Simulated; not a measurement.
# EuSi$_{2}$Pt$_{2}$ in the program, settings compared

Input:

```yaml
crystal:
  lattice:
    - [0.012047, 4.359112, 0.057253]
    - [4.172885, 0.012047, -0.048016]
    - [2.150912, 2.11589, -5.116348]
  atoms:
    - { symbol: Pt, position: [0.750357, 0.290205, 0.519527] }
    - { symbol: Pt, position: [0.242687, 0.727787, 0.539648] }
    - { symbol: Si, position: [0.388369, 0.406259, 0.267783] }
    - { symbol: Si, position: [0.645891, 0.566436, 0.786739] }
    - { symbol: Eu, position: [0.962493, 0.02233, 0.987495], spin: 6.5 }
kpoints:
  mp_grid: { grid: [5, 5, 4], shift: [0.5, 0.0, 0.0] }
magnetization:
  spin_polarized: true
scf:
  occupations: { method: fermi_dirac }
hamiltonian:
  pseudopotentials: { kind: paw }
  xc: pbe
basis:
  ecutwfc: 420
output:
  forces: true
  stress: true
  eigenvalues: true
```

The command:

```bash
dft run input.yaml --threads 1 --pin off --max-ram 2560MiB --backend cpu --events-out ev --progress --plain --runs-dir out
```

Origin of the cell: a cell with some sites substituted, so it need not be a known compound.

The smearing width isn't typed, so it takes its default of 0.1 eV.

Output of this run (shortened):

```
Pseudopotentials: kind: paw
Pseudopotential: Pt, paw, valence charge 18, recommended cutoff 420 eV (normal), Pt.paw
Pseudopotential: Si, paw, valence charge 4, recommended cutoff 420 eV (normal), Si.paw
Pseudopotential: Eu, paw, valence charge 17, recommended cutoff 420 eV (normal), Eu.paw
Functional definition: PBE
  exchange = pbe_x(kappa = kappa, mu = beta*pi^2/3)
  correlation = pbe_c(beta = beta)
Crystal: 5 atoms, lattice volume = 93.121 Å³
Basis set: ecut = 420 eV, 1795 PW (Γ), exchange–correlation on 60×60×80 points (8 copies of the dense FFT grid, shifted against one another)
Bands: 41, of which v1, the nominal top of the filled ones, is band 31 counted from 1 (30 counted from 0)
Symmetry: 1 space group operations
Space group: P1 (ITA 1), of the structure as read, at distance tolerance 4.5e-5 Å
[… 9 lines left out …]
Initial density: superposition of atomic densities (chi_scale 0.1, normalization cell)
Starting moments: Σ|m| = 6.5 μB on 1 of 5 sites
Functional: x = pbe(κ = 0.804, μ = 0.219515), c = pbe(β = 0.066725)
SCF iter   1: F=—  HF=-35089.401148 eV  Δρ=5.24e-2  dr2=1.41e1  dr2_m=2.77e-1  M=6.675 μB ∫|m|=6.753 μB
SCF iter   2: F=—  HF=-35087.907994 eV  Δρ=2.33e-2  dr2=2.32e0  dr2_m=9.07e-2  M=6.640 μB ∫|m|=6.707 μB  defer=142
SCF iter   3: F=—  HF=-35087.730883 eV  Δρ=1.09e-2  dr2=2.37e-1  dr2_m=2.91e-2  M=6.667 μB ∫|m|=6.731 μB  defer=143
SCF iter   4: F=—  HF=-35087.833620 eV  Δρ=2.17e-3  dr2=1.83e-2  dr2_m=2.01e-4  M=6.722 μB ∫|m|=6.788 μB  defer=132
SCF iter   5: F=—  HF=-35087.835691 eV  Δρ=3.31e-3  dr2=1.83e-2  dr2_m=1.64e-3  M=6.770 μB ∫|m|=6.837 μB  defer=132
[… 4 lines left out …]
SCF iter  10: F=—  HF=-35087.851301 eV  Δρ=5.02e-5  dr2=4.60e-6  dr2_m=4.20e-7  M=6.806 μB ∫|m|=6.870 μB  defer=137
SCF iter  11: F=—  HF=-35087.851304 eV  Δρ=9.89e-6  dr2=2.91e-7  dr2_m=1.27e-8  M=6.805 μB ∫|m|=6.870 μB  defer=137
SCF iter  12: F=—  HF=-35087.851304 eV  Δρ=3.17e-6  dr2=5.89e-8  dr2_m=2.47e-10  M=6.805 μB ∫|m|=6.870 μB  defer=137
SCF iter  13: F=—  HF=-35087.851304 eV  Δρ=3.30e-6  dr2=1.48e-8  dr2_m=2.13e-9  M=6.805 μB ∫|m|=6.870 μB  defer=137
SCF iter  14: F=-35087.851304 eV  HF=-35087.851304 eV  Δρ=6.35e-6  dr2=4.46e-8  dr2_m=8.38e-9  M=6.805 μB ∫|m|=6.870 μB
SCF 1 converged in 14 iterations: F = -35087.851304 eV  dr2 = 4.46e-8
SCF converged after 14 iterations
Magnetization: 6.8053 μB (33.9026 up, 27.0974 down)
Absolute magnetization: 6.8711 μB (∫|ρ↑−ρ↓|, with the PAW one-centre terms)
Spin contamination: 0.1494 ħ² per cell (⟨S²⟩ above its minimum at these occupations)
Per-site moments (μB) at R_I (Å): [(0.008683, 0.914467), (0.008421, 0.985615), (-0.003777, 0.985615), (-0.001553, 0.914467), (6.524501, 1.134696)]
Free energy (F): -35087.851304 eV
Harris-Foulkes:  -35087.851304 eV  (|F-HF|=4.80e-8)
Internal energy: -35087.680888 eV  (E = F + TS)
E sigma→0 (E₀):  -35087.766096 eV
Entropy (-TS):   -0.170416 eV (-34.083 meV/atom)
Fermi energy:    14.849415 eV
--- Per-component energies (eV) ---
  E_band       = -449.559962
  E_kinetic    = 1720.686632
  E_local      = -6578.656688  (includes V_loc(G=0)·N_el)
  E_nonlocal   = 907.212161
  E_hartree    = 2603.434450
  E_xc         = -818.413473
  E_vxc        = -911.541994  (∫ρ·V_xc dr)
  E_paw        = -26313.824415  (= ΣΔE_a)
  E_vpaw       = -794.124371  (= ΣTr[D̂ρ^β])
  E_aug_tail   = 0.000412  (compensation charges beyond the density's cutoff)
  E_ewald      = -6608.119967
  E_smearing   = -0.170416  (= −TS)
  Σ components = -35087.851304   (vs F -35087.851304, Δ=0.00e0)
--- Forces (eV/Å), atoms counted from 1 ---
  atom   1  Pt    -2.425701     0.033806     1.514518
  atom   2  Pt     1.167655     0.318776     0.433027
  atom   3  Si    -0.983328    -0.595408    -0.035136
  atom   4  Si     3.050149    -1.427202    -0.306187
  atom   5  Eu    -0.808781     1.670048    -1.606244
  max |Σ_I F_I| component: 2.12e-5 eV/Å
--- Stress (GPa, compression-positive) ---
        6.312927      -0.993996      -2.811996
       -0.993996      -1.441478      -3.357330
       -2.811997      -3.357330       0.750329
  P = ⅓ Tr σ = 1.8739 GPa (18.739 kbar)
```

The same input was run again with these changes:

1. `scf.initial_density.chi_scale` default → 0.3; `scf.occupations.method` fermi_dirac → cold; `scf.occupations.width` default → 0.05
2. `kpoints.mp_grid.grid` [5, 5, 4] → [6, 6, 5]
3. `basis.ecutwfc` 420 → "350 eV"; `scf.mixing.preconditioner` default → local_kerker
4. `scf.mixing` default → { algorithm: anderson, beta: 0.001, ndim: 1 }; `scf.max_iter` default → 50

| run | end | SCF iterations | P (GPa) | max force component (eV/Å) | moment (μB) | ΔE(σ→0) (meV/atom) |
| --- | --- | --- | --- | --- | --- | --- |
| base | converged | 14 | 1.87 | 3.050 | 6.81 | 0 |
| 1 | converged | 17 | 1.89 | 3.059 | 6.81 | 0.22 |
| 2 | converged | 15 | 1.83 | 3.061 | 6.83 | -2.27 |
| 3 | converged | 12 | 1.90 | 3.052 | 6.81 | 5.23 |
| 4 | converged | 38 | 1.87 | 3.050 | 6.81 | 0.00 |

Energies are compared only where functional, datasets, charge and starting cell are the same.

Not properties of the system: run 3 (too coarse or loose: `basis.ecutwfc` = "350 eV").

Caveats of the base run: f shells without a U or exact exchange are poorly placed; no spin-orbit coupling, though heavy elements are present; one start, so the magnetic state may not be the lowest; the k mesh is coarse if the cell is a metal.

Run 3: the cutoff lies below the datasets' advice.

The base run took 77 s of wall time on 1 CPU thread(s) of a shared host, from the program's own first density.
